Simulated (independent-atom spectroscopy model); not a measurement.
**X-ray reflectivity of CeO₂ / Ga₂O₃ / In / Si**

Calculated: specular X-ray reflectivity by Parratt recursion with Névot-Croce roughness and Henke factors; no beam divergence or background; θ is the grazing angle of incidence, not 2θ. Photon energy 17479.3 eV; layers from the top.

```tsv
layer	density (g/cm³)	thickness (nm)	roughness of its top (nm)
CeO₂	6.41	14.9	0.35
Ga₂O₃	5.64	1.95	0.15
In	6.65	17.6	0.25
Si	2.33	substrate	0.69
```

(θ (°), log₁₀ R): (0.060, -0.01), (0.070, -0.02), (0.080, -0.02), (0.090, -0.02), (0.100, -0.03), (0.110, -0.03), (0.120, -0.04), (0.130, -0.05), (0.140, -0.06), (0.150, -0.10), (0.160, -0.30), (0.170, -0.93), (0.180, -0.62), (0.190, -1.11), (0.200, -1.62), (0.210, -1.17), (0.220, -1.28), (0.230, -1.90), (0.240, -2.19), (0.250, -1.62), (0.260, -1.55), (0.270, -1.81), (0.280, -2.40), (0.290, -2.38), (0.300, -2.03), (0.310, -2.00), (0.320, -2.29), (0.330, -2.99), (0.340, -2.85), (0.350, -2.38), (0.360, -2.28), (0.370, -2.44), (0.380, -2.84), (0.390, -3.08), (0.400, -2.75), (0.410, -2.59), (0.420, -2.68), (0.430, -3.03), (0.440, -3.66), (0.450, -3.34)

The reflectivity stays below one half from 0.16° on. Away from its ends the grid shows 7 minima deeper than 0.02 in log₁₀ R, and log₁₀ R is -3.3 at 0.45°.
